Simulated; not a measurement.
Polymorphs of GaAs, each relaxed with DFT-HSE06 with PAW potentials:

A: zinc blende (F-43m)
a = 5.682 Å, b = 5.682 Å, c = 5.682 Å, α = 90.00°, β = 90.00°, γ = 90.00°

```json
[
 {"atom": "As", "site": "4c", "symmetry": "-43m", "x": "0.2500", "y": "0.2500", "z": "0.2500"},
 {"atom": "Ga", "site": "4a", "symmetry": "-43m", "x": "0.0000", "y": "0.0000", "z": "0.0000"}
]
```

B: P6_222
a = b = 4.0338 Å, c = 8.8275 Å, α = β = 90.00°, γ = 120.00°

```csv
atom,site,symmetry,x,y,z
Ga,3d,222,0.5000,0.0000,0.5000
As,3c,222,0.5000,0.0000,0.0000
```

### Question
Rank these by energy per atom at 0 K (lowest first), as HSE06 gives it.

### Answer
A (+0 meV/atom), B (+211 meV/atom)

### Question
Give each one's gap.

### Answer
A 1.29 eV; B 0.10 eV.

Constructed cells (a structure type filled with these elements, in neither database checked): B. Not the usual ambient phase: B. All cells were relaxed under the symmetry of their starts (and spin orders); stability against distortions was not tested throughout. Scalar-relativistic: spin–orbit coupling is off unless named, which matters more the heavier the elements.

Potentials: the later of the program's two PAW sets.
